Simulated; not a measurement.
A run. Input:

Input:
```yaml
crystal:
  lattice:
    - [3.1494151692, 0.0, 0.0]
    - [-1.5747075846, 2.7274735436, 0.0]
    - [0.0, 0.0, 5.028451008]
  atoms:
    - { symbol: Mg, position: [0.3333333333, 0.6666666667, 0.75] }
    - { symbol: Mg, position: [0.6666666667, 0.3333333333, 0.25] }
kpoints:
  mp_grid: { grid: [15, 15, 8] }
basis: { xc_grid: 2 }
hamiltonian:
  xc: lda
  pseudopotentials: { kind: paw }
scf:
  occupations: { method: gaussian, width: 0.1 }
relax:
  f_tol: 0.002
  max_steps: 60
  cell: { stress_tol: 0.008 }
output: { eigenvalues: true }
```

Output (shortened):

```
Pseudopotential: Mg, paw, valence charge 10
Functional definition: SPW92
Crystal: 2 atoms, lattice volume = 43.194 Å³
Basis set: ecut = 420 eV, 845 PW (Γ), exchange–correlation on 48×48×72 points (8 copies of the dense FFT grid, shifted against one another)
Bands: 14, of which v1, the nominal top of the filled ones, is band 10 counted from 1 (9 counted from 0)
Symmetry: 24 space group operations
Space group: P63/mmc (ITA 194), of the structure as read, at distance tolerance 3.5e-5 Å
k-points: 135 of 1800
SCF iter   1: F=—  HF=-3803.216440 eV  |F-HF|=—  |Δ(HF+E_count)|=         —  Δρ=6.47e-3  dr2=6.32e-3  ethr=1.77e-3  ⟨swp⟩=5.0  Hψ=9609  notcnv=0
preconditioner: auto → none
SCF iter   2: F=—  HF=-3803.208689 eV  |F-HF|=—  |Δ(HF+E_count)|=   7.75e-3  Δρ=2.55e-3  dr2=1.37e-3  ethr=3.16e-5  ⟨swp⟩=2.0  Hψ=4164  notcnv=0
SCF iter   3: F=—  HF=-3803.208162 eV  |F-HF|=—  |Δ(HF+E_count)|=   5.27e-4  Δρ=4.28e-4  dr2=6.88e-5  ethr=6.84e-6  ⟨swp⟩=2.0  Hψ=2965  notcnv=0
SCF iter   4: F=—  HF=-3803.208177 eV  |F-HF|=—  |Δ(HF+E_count)|=   1.45e-5  Δρ=3.35e-5  dr2=2.04e-7  ethr=3.44e-7  ⟨swp⟩=1.0  Hψ=1889  notcnv=0
iter 5 did not close the SCF: its close was put off for the readings that it lacked (scf_convergence_deferred on its scf_iter line)
SCF iter   5: F=-3803.208177 eV  HF=-3803.208177 eV  |F-HF|=7.13e-9  |Δ(HF+E_count)|=   8.02e-8  Δρ=3.77e-6  dr2=3.00e-9  ethr=1.02e-9  ⟨swp⟩=2.0  Hψ=3248  notcnv=0
SCF iter   6: F=-3803.208177 eV  HF=-3803.208177 eV  |F-HF|=1.91e-11  |Δ(HF+E_count)|=   4.33e-9  Δρ=1.78e-7  dr2=7.76e-12  ethr=1.50e-11  ⟨swp⟩=1.6  Hψ=5833  notcnv=0
SCF 1 converged in 6 iterations: F = -3803.208177 eV  dr2 = 7.76e-12
relax step   1: F+E_penalty+E_count = -3803.20817663 eV  Δ(F+E_penalty+E_count) = +0.000e0 eV  max|allowed force component| = 3.701e-17 eV/Å  Δτ_max = 0.0000 Å  P = +0.012 GPa  Ω = 43.194 Å³  (6 SCF iters, dr2 threshold 1.00e-7 eV, accepted)
Crystal: 2 atoms, lattice volume = 43.204 Å³
iter 1 solved again at ethr=2.36e-9 eV; its pass at ethr=3.10e-3 eV (dr2=4.72e-7 eV) is discarded
SCF iter   1: F=—  HF=-3803.208207 eV  |F-HF|=—  |Δ(HF+E_count)|=         —  Δρ=3.03e-5  dr2=5.38e-7  ethr=2.36e-9  ⟨swp⟩=3.0  Hψ=14155  notcnv=0
preconditioner: auto → none
SCF iter   2: F=—  HF=-3803.208207 eV  |F-HF|=—  |Δ(HF+E_count)|=   1.03e-7  Δρ=1.34e-5  dr2=1.02e-7  ethr=2.36e-9  ⟨swp⟩=1.0  Hψ=1890  notcnv=0
SCF iter   3: F=-3803.208207 eV  HF=-3803.208207 eV  |F-HF|=1.00e-11  |Δ(HF+E_count)|=   2.35e-8  Δρ=4.41e-7  dr2=2.55e-11  ethr=1.50e-10  ⟨swp⟩=4.2  Hψ=5834  notcnv=0
SCF 2 converged in 3 iterations: F = -3803.208207 eV  dr2 = 2.55e-11
relax step   2: F+E_penalty+E_count = -3803.20820668 eV  Δ(F+E_penalty+E_count) = -3.005e-5 eV  max|allowed force component| = 3.932e-17 eV/Å  Δτ_max = 0.0000 Å  P = +0.002 GPa  Ω = 43.204 Å³  energy of the carried Pulay correction = -5.392e-8 eV  (3 SCF …
Crystal: 2 atoms, lattice volume = 43.202 Å³
iter 1 solved again at ethr=1.41e-9 eV; its pass at ethr=3.10e-3 eV (dr2=2.81e-7 eV) is discarded
SCF iter   1: F=—  HF=-3803.208214 eV  |F-HF|=—  |Δ(HF+E_count)|=         —  Δρ=2.34e-5  dr2=3.16e-7  ethr=1.41e-9  ⟨swp⟩=3.3  Hψ=14249  notcnv=0
preconditioner: auto → none
SCF iter   2: F=—  HF=-3803.208214 eV  |F-HF|=—  |Δ(HF+E_count)|=   5.89e-8  Δρ=1.04e-5  dr2=5.98e-8  ethr=1.41e-9  ⟨swp⟩=1.0  Hψ=1890  notcnv=0
SCF iter   3: F=-3803.208214 eV  HF=-3803.208214 eV  |F-HF|=8.64e-12  |Δ(HF+E_count)|=   1.31e-8  Δρ=3.72e-7  dr2=1.51e-11  ethr=2.64e-11  ⟨swp⟩=3.8  Hψ=7117  notcnv=0
SCF 3 converged in 3 iterations: F = -3803.208214 eV  dr2 = 1.51e-11
relax step   3: F+E_penalty+E_count = -3803.20821391 eV  Δ(F+E_penalty+E_count) = -7.235e-6 eV  max|allowed force component| = 4.163e-17 eV/Å  Δτ_max = 0.0000 Å  P = +0.004 GPa  Ω = 43.202 Å³  energy of the carried Pulay correction = +1.244e-7 eV  (3 SCF …
Crystal: 2 atoms, lattice volume = 43.202 Å³
iter 1 solved again at ethr=1.56e-8 eV; its pass at ethr=3.10e-3 eV (dr2=3.12e-6 eV) is discarded
SCF iter   1: F=—  HF=-3803.208214 eV  |F-HF|=—  |Δ(HF+E_count)|=         —  Δρ=6.11e-7  dr2=2.58e-11  ethr=1.56e-8  ⟨swp⟩=4.0  Hψ=15407  notcnv=0
preconditioner: auto → none
SCF iter   2: F=—  HF=-3803.208214 eV  |F-HF|=—  |Δ(HF+E_count)|=   1.03e-7  Δρ=3.09e-7  dr2=6.90e-12  ethr=1.29e-13 (applied; sched 1.00e-12)  ⟨swp⟩=2.8  Hψ=3936  notcnv=0
SCF iter   3: F=-3803.208214 eV  HF=-3803.208214 eV  |F-HF|=4.55e-13  |Δ(HF+E_count)|=  1.23e-11  Δρ=2.54e-8  dr2=9.58e-14  ethr=1.00e-12  ⟨swp⟩=3.2  Hψ=7640  notcnv=0
SCF 4 converged in 3 iterations: F = -3803.208214 eV  dr2 = 9.58e-14
relax step   4: F+E_penalty+E_count = -3803.20821372 eV  Δ(F+E_penalty+E_count) = +1.969e-7 eV  max|allowed force component| = 3.701e-17 eV/Å  Δτ_max = 0.0000 Å  P = +0.004 GPa  Ω = 43.202 Å³  stress off target by 5.58e-3 GPa  SCF on the basis re-selected at …
basis re-selected at this cell: Δ(F+E_penalty+E_count) = +1.969e-7 eV, ΔP = +0.000 GPa vs the last step
the relaxation is at rest under the 24 symmetry operations that the run kept from its start: a minimum is not shown …
SCF converged after 3 iterations
Stability not checked: this state was not tested for a lower state beside it, because too few of the mixer's solves of this state at the end of the SCF gave a …
Free energy (F): -3803.208214 eV
Harris-Foulkes:  -3803.208214 eV  (|F-HF|=4.55e-13)
Internal energy: -3803.203493 eV  (E = F + TS)
E sigma→0 (E₀):  -3803.205853 eV
Entropy (-TS):   -0.004721 eV (-2.360 meV/atom)
Fermi energy:    5.965059 eV
--- Per-component energies (eV) ---
  E_band       = -705.149500
  E_kinetic    = 151.167597
  E_local      = -3192.316131  (includes V_loc(G=0)·N_el)
  E_nonlocal   = 193.225350
  E_hartree    = 1137.011770
  E_xc         = -56.843940
  E_vxc        = -73.900164  (∫ρ·V_xc dr)
  E_paw        = -542.529735  (= ΣΔE_a)
  E_vpaw       = -57.349707  (= ΣTr[D̂ρ^β])
  E_aug_tail   = 0.000001  (compensation charges beyond the density's cutoff)
  E_ewald      = -1493.219364
  E_core_change = 0.300959  (= ΣΔE_core)
  E_smearing   = -0.004721  (= −TS)
  E_closure    =  0.000000  (closes the sum)
  Σ components = -3803.208214   (vs F -3803.208214, Δ=0.00e0)
  [band-id]    e_kinetic+e_local+e_nonlocal+2·e_hartree+e_vxc+e_vpaw+e_augmentation_tail = -705.149513   (vs E_band -705.149500, Δ=-1.29e-5)
--- Forces (eV/Å), atoms counted from 1 ---
  atom   1  Mg     0.00000000     0.00000000     0.00000000
  atom   2  Mg     0.00000000     0.00000000     0.00000000
  max |Σ_I F_I| component: 0.00e0 eV/Å
--- Stress (GPa, compression-positive) ---
        0.005585       0.000000       0.000000
        0.000000       0.005585       0.000000
        0.000000       0.000000       0.001408
  P = ⅓ Tr σ = 0.0042 GPa (0.042 kbar)
--- Band table (eV; the first three rows and the last of 135) ---
  k-point 0: bands = ["-69.2890", "-69.2844", "-36.7380", "-36.7007", "-36.7007", "-36.6943", "-36.6939", "-36.6939", "-1.2163", "4.3015", "4.8252", "17.0574", "17.0574", "17.1905"]
  k-point 1: bands = ["-69.2888", "-69.2846", "-36.7364", "-36.7004", "-36.7004", "-36.6959", "-36.6942", "-36.6942", "-1.1231", "3.2164", "6.0679", "17.1291", "17.1291", "17.2504"]
  k-point 2: bands = ["-69.2883", "-69.2851", "-36.7317", "-36.7007", "-36.6997", "-36.6997", "-36.6949", "-36.6949", "-0.8444", "2.0681", "7.6885", "15.5085", "17.3357", "17.3357"]
  k-point 134: bands = ["-69.2839", "-69.2839", "-36.7279", "-36.7279", "-36.7177", "-36.7177", "-36.7020", "-36.7020", "6.1360", "6.1360", "6.6310", "6.6310", "7.5512", "7.5512"]
--- Relaxed structure (3 steps of the walk, 3 accepted, 1 SCFs on fresh bases) ---
  F+E_penalty+E_count = -3803.20821372 eV   max|allowed force component| = 3.701e-17 eV/Å   (the final SCF, on the basis selected at the relaxed cell)
  cell:  # Å, volume = 43.2017 Å³
    - [3.1466269562006755, 0.0, 0.0]
    - [-1.5733134781003377, 2.725058880302689, 0.0]
    - [0.0, 0.0, 5.0382504144110705]
  atoms:
    - { symbol: Mg, position: [0.3333333333333333, 0.6666666666666666, 0.7499999999999999] }
    - { symbol: Mg, position: [0.6666666666666666, 0.3333333333333333, 0.24999999999999997] }
```

Cost: very roughly 25 core-seconds on shared cores.

Space group P6_3/mmc (hcp (Mg type)). The LDA relaxation kept the symmetry of its start.

Potentials: the later of the program's two PAW sets.

The program is a plane-wave DFT code.
